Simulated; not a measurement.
The relaxed structure here is a generated cell of Bi: the first start was made by placing the elements on the sites of a structure type, and the end was not matched to a known phase here, so it may be hypothetical. Known forms of Bi include space group No. 166.

The end point of a relaxation of Bi. All values below come from r2SCAN (plane waves to 500 eV, PAW, scalar-relativistic).

```
CELL_PARAMETERS angstrom
     -4.11109     4.11109     4.11109
      4.11109    -4.11109     4.11109
      4.11109     4.11109    -4.11109
ATOMIC_POSITIONS crystal
  Bi 0.36012 0.36012 0.36012
  Bi 0.50000 0.00000 0.13988
  Bi 0.00000 0.13988 0.50000
  Bi 0.13988 0.50000 0.00000
  Bi 0.86012 0.86012 0.86012
  Bi 0.50000 0.00000 0.63988
  Bi 0.00000 0.63988 0.50000
  Bi 0.63988 0.50000 0.00000
```

Determine the symmetry and give the standard cell with its independent sites.

Space group I-43d (No. 220); a = 8.222 Å, b = 8.222 Å, c = 8.222 Å, α = 90.00°, β = 90.00°, γ = 90.00°

```csv
atom,site,symmetry,x,y,z
Bi,16c,.3.,0.1801,0.1801,0.1801
```

This is the AFLOW prototype A_cI16_220_c (as in Li).

Give the shortest distances between elements (the closest pairs, up to four, under 3.6 Å).

Bi–Bi 3.18 Å.

```yaml
volume_per_atom: 34.74 Å³
band_gap: zero (metallic)
Density of states at the Fermi level: about 0.82 states/eV/atom (0.05 eV Fermi–Dirac broadening, 8×8×8 k-mesh)
```

No spin polarisation in the result.

The run could not lose the symmetry of its start: the end is stationary, and may be a saddle point rather than a minimum.
